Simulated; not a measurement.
**LDA, PBE, PBEsol and r²SCAN on LaTl**

```
La Tl
1.0
     3.93600    0.00000    0.00000
     0.00000    3.93600    0.00000
     0.00000    0.00000    3.93600
La Tl
1 1
Direct
  0.00000 0.00000 0.00000
  0.50000 0.50000 0.50000
```

Atoms are numbered in the order listed.

Conventional cell: a = 3.936 Å, b = 3.936 Å, c = 3.936 Å, α = 90.00°, β = 90.00°, γ = 90.00°. La (atom 1) is surrounded by 8 Tl at 3.41 Å. Tl (atom 2) has 8 La at 3.41 Å as nearest neighbours.

The cell is COD entry 1523872, as deposited and not checked against the literature; nothing was relaxed.

No spin–orbit coupling, which matters for the heavy atoms here.

One fixed cell is solved with several functionals by all-electron LAPW, scalar-relativistically. A positive pressure means that the functional wants a larger cell.

Sampling and basis: a Γ-centred 10×10×10 k mesh, Fermi–Dirac smearing of 0.05 eV, basis error target 0.25 meV/atom, no spin polarisation.

```csv
setting,P (GPa),"lowest level at Γ above −25 eV, from the valence-band top or, without a gap, the Fermi level (eV)"
PBE,?,-16.46
LDA,-2.38,-16.41
PBEsol,-0.64,-16.39
r²SCAN,?,-17.31
```

(1) Give the missing entry: row "r²SCAN", column "P (GPa)".

(2) Fill in "P (GPa)" for the row "PBE".

Answers

(1) 1.75.

(2) 2.30.

Run times: 4 timed runs behind this (inputs of 2 atoms) took 25 to 80 s of wall time each, on one thread of Arm Neoverse N1 (where recorded). Launch command of the longest: `dft run input.yaml --threads 1 --pin off --max-ram 2048MiB --backend cpu --events-out ev --progress --plain --runs-dir out`. Some hosts were shared with other jobs. The program was a development build.
